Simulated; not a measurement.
A relaxation computed with an electronic-structure code, from input to last step.

```yaml
crystal:
  lattice:
    - [5.7770543677, 0.0, 0.0]
    - [0.0, 5.7770543677, 0.0]
    - [0.0, 0.0, 5.7770543677]
  atoms:
    - { symbol: V, position: [0.0, 0.0, 0.0] }
    - { symbol: Cu, position: [0.0, 0.5, 0.0] }
    - { symbol: Cu, position: [0.0, 0.0, 0.5] }
    - { symbol: Cu, position: [0.5, 0.0, 0.0] }
    - { symbol: Se, position: [0.2339022599, 0.2339022599, 0.2339022599] }
    - { symbol: Se, position: [0.7660977401, 0.7660977401, 0.2339022599] }
    - { symbol: Se, position: [0.2339022599, 0.7660977401, 0.7660977401] }
    - { symbol: Se, position: [0.7660977401, 0.2339022599, 0.7660977401] }
basis:
  ecutwfc: 420
kpoints:
  mp_grid: { grid: [4, 4, 4] }
hamiltonian:
  xc: pbe
  dispersion: d3bj
scf:
  occupations: { method: gaussian, width: 0.02 }
output:
  forces: true
  stress: true
  eigenvalues: true
relax:
  adjacent_minimum: "off"
  f_tol: 0.025
  max_steps: 70
  cell: { stress_tol: 0.12 }
```

```bash
dft run input.yaml --threads 2 --pin off --max-ram 5120MiB --backend cpu --events-out ev --progress --plain --runs-dir out
```

The calculation used DFT PBE+D3(BJ), scalar-relativistic, plane waves, PAW.

Of 5 frames 5 are shown, positions in Å and forces in eV/Å; the SCF threshold varies from step to step. Steps run on the plane waves of an earlier cell, with a Pulay correction in the pressure. The basis is chosen afresh for the last frame, the zero of the energies, and at times for earlier ones too; energy and pressure step there, also at an unchanged geometry.

```xyz
8
Lattice="5.7771 0.0000 0.0000 0.0000 5.7771 0.0000 0.0000 0.0000 5.7771" Properties=species:S:1:pos:R:3:forces:R:3 pbc="T T T" step=1 free_energy_over_end_meV_per_atom=56.02 pressure_GPa=-3.64
V     0.0000    0.0000    0.0000    0.0000    0.0000    0.0000
Cu    0.0000    2.8885    0.0000    0.0000    0.0000    0.0000
Cu    0.0000    0.0000    2.8885    0.0000    0.0000    0.0000
Cu    2.8885    0.0000    0.0000    0.0000    0.0000    0.0000
Se    1.3513    1.3513    1.3513    0.1931    0.1931    0.1931
Se    4.4258    4.4258    1.3513   -0.1931   -0.1931    0.1931
Se    1.3513    4.4258    4.4258    0.1931   -0.1931   -0.1931
Se    4.4258    1.3513    4.4258   -0.1931    0.1931   -0.1931
8
Lattice="5.5659 0.0000 0.0000 0.0000 5.5659 0.0000 0.0000 0.0000 5.5659" Properties=species:S:1:pos:R:3:forces:R:3 pbc="T T T" step=2 free_energy_over_end_meV_per_atom=3.20 pressure_GPa=-1.64
V     0.0000    0.0000    0.0000    0.0000    0.0000    0.0000
Cu    0.0000    2.7830    0.0000    0.0000    0.0000    0.0000
Cu    0.0000    0.0000    2.7830    0.0000    0.0000    0.0000
Cu    2.7830    0.0000    0.0000    0.0000    0.0000    0.0000
Se    1.3699    1.3699    1.3699   -0.0312   -0.0312   -0.0312
Se    4.1960    4.1960    1.3699    0.0312    0.0312   -0.0312
Se    1.3699    4.1960    4.1960   -0.0312    0.0312    0.0312
Se    4.1960    1.3699    4.1960    0.0312   -0.0312    0.0312
8
Lattice="5.4744 0.0000 0.0000 0.0000 5.4744 0.0000 0.0000 0.0000 5.4744" Properties=species:S:1:pos:R:3:forces:R:3 pbc="T T T" step=3 free_energy_over_end_meV_per_atom=-0.46 pressure_GPa=0.78
V     0.0000    0.0000    0.0000    0.0000    0.0000    0.0000
Cu    0.0000    2.7372    0.0000    0.0000    0.0000    0.0000
Cu    0.0000    0.0000    2.7372    0.0000    0.0000    0.0000
Cu    2.7372    0.0000    0.0000    0.0000    0.0000    0.0000
Se    1.3668    1.3668    1.3668    0.0475    0.0475    0.0475
Se    4.1076    4.1076    1.3668   -0.0475   -0.0475    0.0475
Se    1.3668    4.1076    4.1076    0.0475   -0.0475   -0.0475
Se    4.1076    1.3668    4.1076   -0.0475    0.0475   -0.0475
8
Lattice="5.4974 0.0000 0.0000 0.0000 5.4974 0.0000 0.0000 0.0000 5.4974" Properties=species:S:1:pos:R:3:forces:R:3 pbc="T T T" step=4 free_energy_over_end_meV_per_atom=-0.88 pressure_GPa=-0.03
V     0.0000    0.0000    0.0000    0.0000    0.0000    0.0000
Cu    0.0000    2.7487    0.0000    0.0000    0.0000    0.0000
Cu    0.0000    0.0000    2.7487    0.0000    0.0000    0.0000
Cu    2.7487    0.0000    0.0000    0.0000    0.0000    0.0000
Se    1.3694    1.3694    1.3694    0.0013    0.0013    0.0013
Se    4.1280    4.1280    1.3694   -0.0013   -0.0013    0.0013
Se    1.3694    4.1280    4.1280    0.0013   -0.0013   -0.0013
Se    4.1280    1.3694    4.1280   -0.0013    0.0013   -0.0013
8
Lattice="5.4974 0.0000 0.0000 0.0000 5.4974 0.0000 0.0000 0.0000 5.4974" Properties=species:S:1:pos:R:3:forces:R:3 pbc="T T T" step=5 free_energy_over_end_meV_per_atom=0.00 pressure_GPa=-0.03
V     0.0000    0.0000    0.0000    0.0000    0.0000    0.0000
Cu    0.0000    2.7487    0.0000    0.0000    0.0000    0.0000
Cu    0.0000    0.0000    2.7487    0.0000    0.0000    0.0000
Cu    2.7487    0.0000    0.0000    0.0000    0.0000    0.0000
Se    1.3694    1.3694    1.3694    0.0015    0.0015    0.0015
Se    4.1280    4.1280    1.3694   -0.0015   -0.0015    0.0015
Se    1.3694    4.1280    4.1280    0.0015   -0.0015   -0.0015
Se    4.1280    1.3694    4.1280   -0.0015    0.0015   -0.0015
```

The run took 38 s on 2 threads of Intel(R) Xeon(R) Platinum 8488C (Sapphire Rapids) (shared host), peak memory 0.6 GiB.